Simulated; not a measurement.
In₂Au (fluorite or antifluorite type), relaxed with LDA (plane waves, PAW): a = b = c = 6.4641 Å, α = β = γ = 90.00°.

| Property | Result |
|---|---|
| ΔH_f (eV/atom) | -0.27 |
| B₀ by P(V) fit (GPa) | 78.6 |
| K_Hill (GPa) | 77.5 |
| G_Hill (GPa) | 23.5 |
| highest Γ mode, no LO–TO term (cm⁻¹) | 127 |
| Θ_D (K) | 178 |

Problem. The same phase is relaxed and computed with PBEsol in the same code. What are the cell and these values now?

Solution. a = b = c = 6.536 Å, α = β = γ = 90.00°.

ΔH_f (eV/atom): -0.25
B₀ by P(V) fit (GPa): 69.5
K_Hill (GPa): 69.0
G_Hill (GPa): 22.4
highest Γ mode, no LO–TO term (cm⁻¹): 121
Θ_D (K): 174

Standing as an ambient phase not checked: In2Au, fluorite or antifluorite type. All cells were relaxed under the symmetry of their starts (and spin orders); stability against distortions was not tested throughout. Spin–orbit coupling is left out wherever it is not named.

Potentials: the later of the program's two PAW sets.

The program is a plane-wave DFT code.

Formation energies count from the lowest solids of the elements computed at the same level, not from gases.
